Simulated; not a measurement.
Input:

Input:
```yaml
crystal:
  lattice:
    - [-2.223, 2.223, 2.223]
    - [2.223, -2.223, 2.223]
    - [2.223, 2.223, -2.223]
  atoms:
    - { symbol: C, position: [0.5, 0.0, 0.2994] }
    - { symbol: C, position: [0.7006, 0.5, 0.0] }
    - { symbol: C, position: [0.2994, 0.5, 0.0] }
    - { symbol: C, position: [0.0, 0.7006, 0.5] }
    - { symbol: C, position: [0.0, 0.2994, 0.5] }
    - { symbol: C, position: [0.5, 0.0, 0.7006] }
    - { symbol: C, position: [0.2006, 0.2006, 0.2006] }
    - { symbol: C, position: [0.7994, 0.7994, 0.7994] }
kpoints:
  mp_grid: { grid: [8, 8, 8] }
hamiltonian:
  xc: r2scan
  pseudopotentials: { paw: { folder: ./paw }, kind: paw }
scf:
  occupations: { method: gaussian, width: 0.05 }
relax:
  f_tol: 0.02
  max_steps: 150
  cell: {}
output: { eigenvalues: true }
```

Output (shortened):

```
Pseudopotential: C, paw, valence charge 4
Functional definition: r2SCAN
Crystal: 8 atoms, lattice volume = 43.942 Å³
Basis set: ecut = 500 eV, 1061 PW (Γ), exchange–correlation on 120×120×120 points (64 copies of the dense FFT grid, shifted against one another)
Bands: 24, of which v1, the nominal top of the filled ones, is band 16 counted from 1 (15 counted from 0)
Symmetry: 24 space group operations
Space group: Ia-3 (ITA 206), of the structure as read, at distance tolerance 3.5e-5 Å
k-points: 35 of 512
SCF 1 converged in 6 iterations: F = -2005.910887 eV  dr2 = 4.86e-9
relax step   1: F+E_penalty+E_count = -2005.91088730 eV  Δ(F+E_penalty+E_count) = +0.000e0 eV  max|allowed force component| = 1.773e0 eV/Å  Δτ_max = 0.0000 Å  P = -3.845 GPa  Ω = 43.942 Å³  (6 SCF iters, dr2 threshold 1.00e-7 eV, accepted)
Crystal: 8 atoms, lattice volume = 44.281 Å³
Basis set: ecut = 500 eV, 1157 PW (Γ), exchange–correlation on 120×120×120 points (64 copies of the dense FFT grid, shifted against one another)
SCF 2 converged in 5 iterations: F = -2006.455511 eV  dr2 = 6.15e-9
relax step   2: F+E_penalty+E_count = -2006.45551074 eV  Δ(F+E_penalty+E_count) = -5.446e-1 eV  max|allowed force component| = 8.879e-1 eV/Å  Δτ_max = 0.0294 Å  P = -2.246 GPa  Ω = 44.281 Å³  energy of the carried Pulay correction = -9.570e-5 eV  (5 SCF …
Crystal: 8 atoms, lattice volume = 44.512 Å³
SCF 3 converged in 5 iterations: F = -2006.585128 eV  dr2 = 6.63e-9
relax step   3: F+E_penalty+E_count = -2006.58512828 eV  Δ(F+E_penalty+E_count) = -1.296e-1 eV  max|allowed force component| = 3.105e-1 eV/Å  Δτ_max = 0.0294 Å  P = +3.173 GPa  Ω = 44.512 Å³  energy of the carried Pulay correction = -1.608e-4 eV  (5 SCF …
Crystal: 8 atoms, lattice volume = 44.684 Å³
SCF 4 converged in 4 iterations: F = -2006.599790 eV  dr2 = 7.44e-8
relax step   4: F+E_penalty+E_count = -2006.59978964 eV  Δ(F+E_penalty+E_count) = -1.466e-2 eV  max|allowed force component| = 1.771e-2 eV/Å  Δτ_max = 0.0066 Å  P = -0.526 GPa  Ω = 44.684 Å³  energy of the carried Pulay correction = -2.087e-4 eV  (4 SCF …
Crystal: 8 atoms, lattice volume = 44.643 Å³
SCF 5 converged in 3 iterations: F = -2006.599908 eV  dr2 = 2.08e-8
relax step   5: F+E_penalty+E_count = -2006.59990819 eV  Δ(F+E_penalty+E_count) = -1.185e-4 eV  max|allowed force component| = 4.955e-4 eV/Å  Δτ_max = 0.0003 Å  P = -0.047 GPa  Ω = 44.643 Å³  energy of the carried Pulay correction = -1.974e-4 eV  (3 SCF …
Crystal: 8 atoms, lattice volume = 44.643 Å³
SCF 6 converged in 4 iterations: F = -2006.600091 eV  dr2 = 1.35e-11
relax step   6: F+E_penalty+E_count = -2006.60009052 eV  Δ(F+E_penalty+E_count) = -1.823e-4 eV  max|allowed force component| = 4.822e-4 eV/Å  Δτ_max = 0.0000 Å  P = -0.058 GPa  Ω = 44.643 Å³  stress off target by 5.84e-2 GPa  SCF on the basis re-selected at …
Crystal: 8 atoms, lattice volume = 44.637 Å³
SCF 7 converged in 3 iterations: F = -2006.600094 eV  dr2 = 5.09e-10
relax step   7: F+E_penalty+E_count = -2006.60009362 eV  Δ(F+E_penalty+E_count) = -3.095e-6 eV  max|allowed force component| = 5.924e-6 eV/Å  Δτ_max = 0.0000 Å  P =  0.000 GPa  Ω = 44.637 Å³  energy of the carried Pulay correction = +1.736e-6 eV  (3 SCF …
Crystal: 8 atoms, lattice volume = 44.637 Å³
SCF 8 converged in 3 iterations: F = -2006.600078 eV  dr2 = 1.55e-11
relax step   8: F+E_penalty+E_count = -2006.60007778 eV  Δ(F+E_penalty+E_count) = +1.584e-5 eV  max|allowed force component| = 6.886e-7 eV/Å  Δτ_max = 0.0000 Å  P = +0.001 GPa  Ω = 44.637 Å³  stress off target by 7.16e-4 GPa  SCF on the basis re-selected at …
SCF converged after 3 iterations
Stability not checked: this state was not tested for a lower state beside it, because too few of the mixer's solves of this state at the end of the SCF gave a …
Free energy (F): -2006.600078 eV
Harris-Foulkes:  -2006.600078 eV  (|F-HF|=8.80e-11)
Internal energy: -2006.600078 eV  (E = F + TS)
E sigma→0 (E₀):  -2006.600078 eV
Fermi energy:    14.915767 eV
--- Per-component energies (eV) ---
  E_band       = 139.752236
  E_kinetic    = 710.574015
  E_local      = -381.597696  (includes V_loc(G=0)·N_el)
  E_nonlocal   = 182.083847
  E_hartree    = 87.379384
  E_xc         = -373.304308
  E_vxc        = -512.693030  (∫ρ·V_xc dr)
  E_paw        = -810.666541  (= ΣΔE_a)
  E_vpaw       = -60.086963  (= ΣTr[D̂ρ^β])
  E_aug_tail   = 0.000006  (compensation charges beyond the density's cutoff)
  E_vtau       = 26.713314  (kinetic-family band-sum trace: ∫τ·v_τ [+ j·A + Jᵃ·Aᵃ] dr)
  E_ewald      = -1420.870593
  E_core_change = -0.198191  (= ΣΔE_core)
  E_smearing   =  0.000000  (= −TS)
  E_closure    = 0.000000  (closes the sum)
  Σ components = -2006.600078   (vs F -2006.600078, Δ=0.00e0)
--- Forces (eV/Å), atoms counted from 1 ---
  atom   1  C     -0.00000069    -0.00000069     0.00000069
  atom   2  C     -0.00000069     0.00000069     0.00000069
  atom   3  C      0.00000069    -0.00000069    -0.00000069
  atom   4  C      0.00000069    -0.00000069     0.00000069
  atom   5  C     -0.00000069     0.00000069    -0.00000069
  atom   6  C      0.00000069     0.00000069    -0.00000069
  atom   7  C      0.00000069     0.00000069     0.00000069
  atom   8  C     -0.00000069    -0.00000069    -0.00000069
  max |Σ_I F_I| component: 1.23e-16 eV/Å
--- Stress (GPa, compression-positive) ---
        0.000716       0.000000       0.000000
        0.000000       0.000716       0.000000
        0.000000       0.000000       0.000716
  P = ⅓ Tr σ = 0.0007 GPa (0.007 kbar)
--- Band table (eV; the first three rows and the last of 35) ---
  k-point 0: bands = ["-9.1816", "0.2476", "0.2476", "0.2476", "1.7047", "3.1566", "3.1566", "3.1566", "3.9252", "3.9252", "6.6522", "6.6522", "6.6522", "10.7458", "11.4999", "11.4999", "19.1449", "19.1449", "19.1449", "22.4319", "22.4319", "22.4319", "26.0133", "26.0133"]
  k-point 1: bands = ["-8.9887", "-0.7645", "-0.1868", "-0.1674", "1.9610", "2.8015", "3.3828", "3.7647", "3.8772", "4.3760", "7.2071", "7.3032", "7.6757", "10.3308", "10.7984", "11.4016", "19.1237", "19.2847", "19.8679", "21.6138", "21.9327", "22.2917", "25.6294", "26.1908"]
  k-point 2: bands = ["-8.4123", "-2.6370", "-0.8421", "-0.8249", "1.8878", "2.1803", "3.9175", "4.0273", "5.4015", "5.6192", "8.1879", "8.6825", "9.1769", "9.3423", "9.4756", "11.4783", "18.6374", "19.0429", "20.1259", "21.1885", "21.8665", "22.1146", "24.1867", "24.5655"]
  k-point 34: bands = ["-4.2406", "-4.2406", "-4.2406", "-1.4021", "-1.4021", "-1.4021", "4.1669", "7.0399", "7.0399", "7.0399", "9.4006", "9.4006", "9.4006", "13.5536", "13.5536", "13.5536", "16.2769", "21.4010", "21.4010", "21.4010", "21.9139", "22.2466", "22.2466", "22.2466"]
--- Relaxed structure (6 steps of the walk, 6 accepted, 2 SCFs on fresh bases) ---
  F+E_penalty+E_count = -2006.60007778 eV   max|allowed force component| = 6.886e-7 eV/Å   (the final SCF, on the basis selected at the relaxed cell)
  cell:  # Å, volume = 44.6366 Å³
    - [-2.234655090183461, 2.234655090183461, 2.234655090183461]
    - [2.234655090183461, -2.234655090183461, 2.234655090183461]
    - [2.234655090183461, 2.234655090183461, -2.234655090183461]
  atoms:
    - { symbol: C, position: [0.49999999999999994, 0.0, 0.31302217182994757] }
    - { symbol: C, position: [0.6869778281700524, 0.4999999999999999, -1.3877787807814457e-17] }
    - { symbol: C, position: [0.31302217182994757, 0.49999999999999994, 0.0] }
    - { symbol: C, position: [-1.3877787807814457e-17, 0.6869778281700524, 0.4999999999999999] }
    - { symbol: C, position: [-1.3877787807814457e-17, 0.3130221718299475, 0.49999999999999994] }
    - { symbol: C, position: [0.4999999999999999, 0.0, 0.6869778281700524] }
    - { symbol: C, position: [0.18697782817005246, 0.18697782817005246, 0.18697782817005246] }
    - { symbol: C, position: [0.8130221718299475, 0.8130221718299475, 0.8130221718299475] }
```

Cost: very roughly 40 core-seconds on shared cores.

The starting cell was typed in or built on a structure type. It is carbon in the BC8 structure, predicted as a high-pressure phase and relaxed here at zero pressure. It is not the phase usual at ambient conditions (space group No. 194, 227). Symmetry was held in the r²SCAN relaxation; its stability against distortions is not shown here.

Potentials: the earlier of the program's two PAW sets. The files were generated under PBE; for other functionals the program regenerates the frozen cores, and for LDA and PBEsol the local potential too.

The program is a plane-wave DFT code.
